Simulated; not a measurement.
With the unnamed program at the PBEsol level (PAW), HfGe2 in the orthorhombic phase (Cmcm; Hf on 4c, Ge on 4c, Ge on 4c) relaxes to a = 3.781 Å, b = 14.740 Å, c = 3.747 Å. Against the elements it lies at -564 meV/atom, with no fitted shifts.

Electronic character: metallic (no gap).

Bader charges are Hf +1.33, Ge -0.83 to -0.50 e.

The workflow started from a Materials Project entry (that database holds measured and hypothetical structures alike); the Crystallography Open Database files this formula in space group No. 63, but the cells were not matched. Whether it is the stable phase at ambient conditions was not checked. Symmetry was held in the PBEsol relaxation; its stability against distortions is not shown here. The run is not spin-polarised. The references are the lowest solids computed at this level, not always the standard phases. Scalar-relativistic: spin–orbit coupling is off unless named, which matters more the heavier the elements.

Potentials: the later of the program's two PAW sets.
